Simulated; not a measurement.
# How far is this BiSbSe5 from the hull?

These are results of an electronic-structure code, DFT PBE, scalar-relativistic, plane waves, PAW, not measurements. All cells share a 420 eV cutoff and Γ-centred k meshes spaced at most about 0.3 Å⁻¹ (about 0.25 or finer for metals, 2π included). No spin polarisation.

Formation energies are uncorrected and refer to the elements' standard structures at the same level.

Temperature and zero-point effects are left out. No dispersion correction is applied, so the spacing and binding between layers, chains or molecules are poorly described (Bi2Se3 R-3m, Sb2Se3 Pnma). Spin–orbit coupling, which can matter for Bi and Sb, is left out. The reference form of Se is held partly by dispersion forces, which this level lacks.

The competitors are the elements and 10 reference phases of this chemical system (from databases or known types, among them Bi2Se3, Bi3Sb, Bi3Se4, Bi4Se3, Bi8Se9, BiSb, BiSe, BiSe2), relaxed at the same level; other known phases may be missing.

The candidate was reached from: random cell.

```yaml
crystal:
  lattice:
    - [8.04989, 0.00000, 0.00000]
    - [-4.02495, 6.97141, 0.00000]
    - [0.00000, 0.00000, 5.92956]
  atoms:
    - { symbol: Sb, position: [0.00000, 0.00000, 0.50000] }
    - { symbol: Bi, position: [0.00000, 0.00000, 0.00000] }
    - { symbol: Se, position: [0.62897, 0.00000, 0.00000] }
    - { symbol: Se, position: [0.00000, 0.62897, 0.00000] }
    - { symbol: Se, position: [0.37103, 0.37103, 0.00000] }
    - { symbol: Se, position: [0.33333, 0.66667, 0.00000] }
    - { symbol: Se, position: [0.66667, 0.33333, 0.00000] }
```

The lowest competing mixture at this composition:

| phase | space group | source | share of atoms | ΔE_f (eV/atom) |
| --- | --- | --- | --- | --- |
| Se | - | element | 0.2857 | 0.000 |
| Bi2Se3 | R-3m (No. 166) | Materials Project | 0.3571 | -0.392 |
| Sb2Se3 | Pnma (No. 62) | Materials Project | 0.3571 | -0.263 |

**Question.** What are the hull's energy here, the candidate's formation energy and its margin?

**Answer.** The hull lies at -0.234 eV/atom, the weighted sum of the last column. The candidate has 0.526 eV/atom, which is 0.76 eV/atom above it. The candidate matches no cell in the subsets of the Crystallography Open Database and the Materials Project at hand. A phase this far over the hull is unlikely to be made. It holds Se–Se nets (shortest 2.55 Å).
